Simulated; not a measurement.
**Question.** RbGdSe₂ in space group R-3m (No. 166; Rb on 3a, Gd on 3b, Se on 6c) is relaxed with DFT-r²SCAN with PAW potentials. What lattice parameters of the conventional cell result?

**Answer.** a = 4.270 Å, c = 23.847 Å.

**Question.** Give the free coordinates with the occupied sites.

**Answer.** In one choice of origin and axes:

```csv
atom,site,symmetry,x,y,z
Rb,3a,-3m,0.0000,0.0000,0.0000
Gd,3b,-3m,0.0000,0.0000,0.5000
Se,6c,3m,0.0000,0.0000,0.2325
```

**Question.** Is it a metal or does it have a gap at this level?

**Answer.** A gap of 2.05 eV, indirect, in the ferromagnetic order.

The workflow started from a Materials Project entry (that database holds measured and hypothetical structures alike); the Crystallography Open Database files this formula in space group No. 166, but the cells were not matched. Whether it is the stable phase at ambient conditions was not checked. Symmetry was held in the r²SCAN relaxation; its stability against distortions is not shown here. Spin order of the final state: ferromagnetic, which is not the lowest found. Of 4 collinear orders compared on coarse meshes, two antiferromagnetic ones came out slightly lower in energy, with wider gaps (2.37 eV against 2.10 eV for the ferromagnet on those meshes); the near-tie went to the first order tried. Caveat: open 4f shells can settle in a state that is not the lowest. Other orbital occupations within this spin state were not tried. No Hubbard U is applied. Scalar-relativistic: spin–orbit coupling is off unless named, which matters more the heavier the elements.

Potentials: the later of the program's two PAW sets.
